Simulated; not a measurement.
Input:

CaTiO₃:
```cif
data_Ca2O6Ti2
_chemical_formula_sum 'Ca2 Ti2 O6'
_space_group_name_H-M_alt 'P 1'
_space_group_IT_number 1
_cell_length_a 5.42694
_cell_length_b 5.42694
_cell_length_c 5.42694
_cell_angle_alpha 59.663
_cell_angle_beta 59.663
_cell_angle_gamma 59.663
loop_
_space_group_symop_operation_xyz
  'x, y, z'
loop_
_atom_site_label
_atom_site_type_symbol
_atom_site_fract_x
_atom_site_fract_y
_atom_site_fract_z
_atom_site_occupancy
Ca1 Ca 0.27606 0.27606 0.27606 1
Ca2 Ca 0.77606 0.77606 0.77606 1
Ti1 Ti 0.01620 0.01620 0.01620 1
Ti2 Ti 0.51620 0.51620 0.51620 1
O1 O 0.74859 0.18296 0.32648 1
O2 O 0.32648 0.74859 0.18296 1
O3 O 0.18296 0.32648 0.74859 1
O4 O 0.82648 0.68296 0.24859 1
O5 O 0.24859 0.82648 0.68296 1
O6 O 0.68296 0.24859 0.82648 1
```

This is the PBEsol-relaxed structure.

All from plane-wave PAW PBEsol, unless another level is named. Estimate the static dielectric constant ε0 (ions relaxed, cell fixed).

58.4 (xx = yy), 42.1 (zz).

What about the electronic dielectric constant ε∞ (DFPT)?

5.92 (xx = yy), 5.48 (zz).

What about the Born charges (a third of the trace)?

Ca +2.49, Ti +6.27, O -2.92 e.

And the largest static χ(2) component?

46 pm/V in magnitude (zzz; electronic response, ions clamped).

Space group R3c. The start of the workflow was typed in or built on a structure type; neither database checked (COD, Materials Project) lists it. COD files the formula under space group No. 11, 62, 65, 140, 221, so this cell is another polymorph or a model. Its standing as an ambient phase is unchecked. Symmetry was held in the PBEsol relaxation; phonons on a q-mesh show no instability. The workflow began spin-polarised and lost its moments.

Potentials: the later of the program's two PAW sets.
